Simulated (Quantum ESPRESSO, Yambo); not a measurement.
BeTe: DFT and GW levels

```cif
data_Be2Te2
_chemical_formula_sum 'Be2 Te2'
_space_group_name_H-M_alt 'P63mc'
_space_group_IT_number 186
_space_group_name_Hall 'P 6c -2c'
_cell_length_a 3.95085
_cell_length_b 3.95085
_cell_length_c 6.51767
_cell_angle_alpha 90.000
_cell_angle_beta 90.000
_cell_angle_gamma 120.000
loop_
_atom_site_label
_atom_site_type_symbol
_atom_site_symmetry_multiplicity
_atom_site_Wyckoff_symbol
_atom_site_fract_x
_atom_site_fract_y
_atom_site_fract_z
_atom_site_occupancy
Be1 Be 2 b 0.33333 0.66667 0.00066 1
Te1 Te 2 b 0.33333 0.66667 0.37434 1
```

Cell and atoms were relaxed with PBEsol from Materials Project entry mp-1183441, within its symmetry.

Starting point: PBE (stringent potentials; Quantum ESPRESSO, PseudoDojo norm-conserving, 107 Ry, without SOC). G0W0 in Yambo: 3×3×2 Γ-centred k mesh, bands 11 to 405 and a 15 Ry block in the screening, 405 bands in G with the Bruneval-Gonze terminator, plasmon pole fitted at 27.2 eV.

| Item | Result |
|---|---|
| PBE gap along the band path | 2.19 eV |
| PBE gap between the mesh's edge points (Γ → K) | 2.27 eV |
| G0W0 gap between the same points | 3.08 eV |
| PBE smallest direct gap on the mesh (at Γ) | 2.80 eV |
| G0W0 direct gap at that point | 3.87 eV |
| estimate of the fundamental G0W0 gap (path gap plus the correction; the mesh misses a band edge) | 3.00 eV |

| k point | band | E PBE (eV) | E QP (eV) | shift (eV) | Z |
|---|---|---|---|---|---|
| Γ | VB | 0.00 | -0.84 | -0.84 | 0.80 |
| Γ | CB | 2.80 | 3.03 | 0.23 | 0.81 |
| A | VB | -0.73 | -1.59 | -0.87 | 0.80 |
| A | CB | 3.26 | 3.52 | 0.25 | 0.80 |
| K | VB | -2.98 | -3.97 | -0.99 | 0.79 |
| K | CB | 2.27 | 2.24 | -0.03 | 0.82 |
| H | VB | -1.76 | -2.65 | -0.89 | 0.80 |
| H | CB | 3.29 | 3.46 | 0.17 | 0.81 |

Energies count from the PBE valence-band maximum.

Nearest settings tried, and what they do to the gap: 216 bands in G: +4 meV; 216 bands in W, 216 bands in G: -46 meV; 9 Ry block (299 vectors against 585): -49 meV. Not varied: mesh. So the settings aren't converged at that level. The k mesh is coarse.

Without spin-orbit coupling, band edges of such heavy elements can be off by tenths of an eV.

This is not the ordinary phase of the substance; no match was found in the copy of COD used, and its stability was not checked.
